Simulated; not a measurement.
Consider the following.

Relaxed MoSe2 (2H-MoS2 type, space group P6_3/mmc):

```yaml
crystal:
  lattice:
    - [3.30541, 0.00000, 0.00000]
    - [-1.65270, 2.86257, 0.00000]
    - [0.00000, 0.00000, 13.09573]
  atoms:
    - { symbol: Mo, position: [0.33333, 0.66667, 0.25000] }
    - { symbol: Mo, position: [0.66667, 0.33333, 0.75000] }
    - { symbol: Se, position: [0.33333, 0.66667, 0.62344] }
    - { symbol: Se, position: [0.66667, 0.33333, 0.12344] }
    - { symbol: Se, position: [0.66667, 0.33333, 0.37656] }
    - { symbol: Se, position: [0.33333, 0.66667, 0.87656] }
```

In each cell atom 1 (Mo, nearest neighbour Se at 2.528 Å; its periodic images, 3.3 Å or more away, move with it) moves by s·(0.000, 0.000, 1.000) (along Cartesian z), the rest being held.

Calculation: r2SCAN+rVV10 (plane waves to 500 eV, PAW, scalar-relativistic). k mesh 9×9×2 (Γ-centred), Fermi-Dirac smearing 0.05 eV. The energy includes the smearing's −TS. As the smearing reaches across the gap at some points, energies and forces of such displacements shift with the k mesh and the smearing. MoSe2 is run without spin polarisation. MoSe2 was relaxed with its symmetry unable to fall. The zero of ΔE is the undisplaced structure.

The scan covers s from -0.510 to 0.510 Å in 11 points.

Is the energy the same for equal positive and negative displacements?

Even: the same for both signs. With its periodic images moving along, the atom's site symmetry in this cell is -6m2.

What is the energy change at s = 0.510 Å?

3057 meV/cell.

What force acts on the atom along the line at s = -0.510 Å?

9.88 eV/Å.

What is the force constant k = d²E/ds² of this move at s = 0?

27.5 eV/Å².

(For displaced atoms, the force is minus the slope of the energy, and its curvature is a force constant, which sets phonon frequencies.)
